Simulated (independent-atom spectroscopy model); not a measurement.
Simulated survey. Each area is atoms × Dirac-Hartree-Slater cross section × dipole angular factor (unpolarised light) × TPP-2M mean free path, with flat transmission and tabulated elemental binding energies, so there are no chemical shifts. The TPP-2M gap parameter is set to 0, which shortens the paths if the solid is an insulator. Listed are full shells bound by more than 14 eV, with kinetic energy above 150 eV and area above 1 % of the strongest (a doublet is listed only if both partners pass the cuts on binding and kinetic energy, and then whole if its stronger partner passes 1 %); Auger lines and the 2s levels of N, O and F are left out, and shallow levels are bands in real solids. Conditions: photon energy 1486.7 eV, 54.7° between source and analyser; density 8.651 g/cm³.

Question: Every element of the compound shows at least one peak. Which elements are present, and in what ratio?

```csv
binding energy (eV),relative intensity
16.9,13.2
17.7,9.2
58.9,6.1
59.9,3.2
73.5,23.5
101.0,3.9
122.9,6.9
443.9,100.0
451.4,68.8
665.3,57.9
703.2,27.5
778.1,35.2
793.2,18.0
827.2,17.8
925.1,12.0
```

In this model the signal per atom, relative to the largest, is 1.00 for the peak at 443.9, 0.704 for the peak at 778.1.

Answer: In₂Co. Assignments: 16.9 In 4d5/2, 17.7 In 4d3/2, 58.9 Co 3p3/2, 59.9 Co 3p1/2, 73.5 In 4p, 101.0 Co 3s, 122.9 In 4s, 443.9 In 3d5/2, 451.4 In 3d3/2, 665.3 In 3p3/2, 703.2 In 3p1/2, 778.1 Co 2p3/2, 793.2 Co 2p1/2, 827.2 In 3s, 925.1 Co 2s. Intensity over signal per atom gives In 100.0/1.00 ≈ 100, Co 35.2/0.704 ≈ 50, in the ratio 2 : 1.
